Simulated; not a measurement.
Here is the system:

Relaxed PbS (rock salt):

```
CELL_PARAMETERS angstrom
      0.00000     5.90270     5.90270
      2.95135     2.95135     5.90270
      2.95135     2.95135     0.00000
ATOMIC_POSITIONS crystal
  Pb 0.00000 0.50000 0.50000
  Pb 0.50000 0.50000 0.50000
  S  0.00000 0.00000 0.00000
  S  0.50000 0.00000 0.00000
```

The atoms are displaced by Q × the pattern below (from a DFPT mode at X = (0.5, 0.5, 0.0), largest move 1; Q in Å), at fixed cell. It is one choice among 2 degenerate patterns. (q is in reciprocal vectors of the primitive cell; the cell shown is doubled to hold the pattern.)

| atom | x | y | z |
|---|---|---|---|
| Pb1 | 0.000 | 1.000 | 0.000 |
| Pb2 | 0.000 | -1.000 | 0.000 |
| S3 | 0.000 | -0.426 | 0.000 |
| S4 | 0.000 | 0.426 | 0.000 |

Computed with PBEsol (plane waves to 420 eV, PAW, scalar-relativistic). k mesh 10×10×10 (Γ-centred), Fermi-Dirac smearing 0.05 eV. E stands for the smeared free energy. PbS was relaxed with its symmetry unable to fall. Spin-orbit coupling is left out, though Pb is heavy. The relaxation of PbS began in P3_121 and ended in this group. The zero of ΔE is the undisplaced structure.

The scan covers Q from -0.100 to 0.100 Å in 13 points.

Q: Is this a single well or a double well?

A: A single well with its minimum at or next to zero displacement.

Q: Which space group does the distorted structure have?

A: Cmcm (No. 63), lowered from Fm-3m.

Q: What is the energy change at Q = 0.100 Å?

A: 13.5 meV/cell.

Q: What harmonic wavenumber does the curvature at Q = 0 give?

A: 41 cm⁻¹.

(A displaced cell: forces are minus the slopes of the energy, force constants its curvatures, and phonons follow from these.)
